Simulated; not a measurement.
Stress against strain in Ca

```
CELL_PARAMETERS angstrom
0.00000 2.79420 2.79420
2.79420 0.00000 2.79420
2.79420 2.79420 0.00000
ATOMIC_POSITIONS crystal
Ca 0.00000 0.00000 0.00000
```

The conventional cell has a = 5.588 Å, b = 5.588 Å, c = 5.588 Å, α = 90.00°, β = 90.00°, γ = 90.00°. Ca (atom 1) is surrounded by 12 Ca at 3.95 Å.

The cell is a measured one (Crystallography Open Database entry 9011033); the temperature and pressure of the measurement aren't taken into account, and nothing was relaxed.

These are results of DFT, PBEsol, all-electron LAPW, scalar-relativistic, not measurements.

Settings: a Γ-centred 11×11×11 k mesh, Fermi–Dirac smearing of 0.05 eV, basis error target 1 meV/atom, no spin polarisation.

The strain is applied along the Cartesian axes of the cell as listed (the other components stay zero). Fractional coordinates are held (clamped ions).

σ is the change of stress from the unstrained cell, whose pressure is -1.16 GPa (positive in compression); in σ tension is positive, so slopes are stress–strain coefficients at that pressure. In a metal the k mesh adds noise.

Only quantities that a quadratic follows smoothly over the whole series are listed; rougher ones are left out.

```tsv
εxx = εyy	σzz (GPa)	σxx (GPa)
-0.0200	-0.50	-0.67
-0.0100	-0.24	-0.32
0.0000	0.00	0.00
0.0200	0.44	0.56
```

(1) Fit the series and read off the stiffness at zero strain.

(2) One run, at εxx = εyy = 0.0100, is withheld. Predict its row.

Answers

(1) Least-squares fits y = p0 + p1 x + p2 x² to the rows give σzz (GPa): p1 = 23.5, p2 = -77; σxx (GPa): p1 = 30.7, p2 = -140. So 2 C12 = 23 GPa and C11 + C12 = 31 GPa.

(2) The fits give 0.23, 0.29; the run gave 0.23, 0.29.

Run times: 5 timed runs behind this took 2.4 to 3.3 s of wall time each (median 3.3 s), on one thread of Arm Neoverse V2. Launch command: `dft run input.yaml --threads 1 --pin off --max-ram 3072MiB --backend cpu --events-out ev --progress --plain --runs-dir out`. The hosts were shared, and the program was a development build.
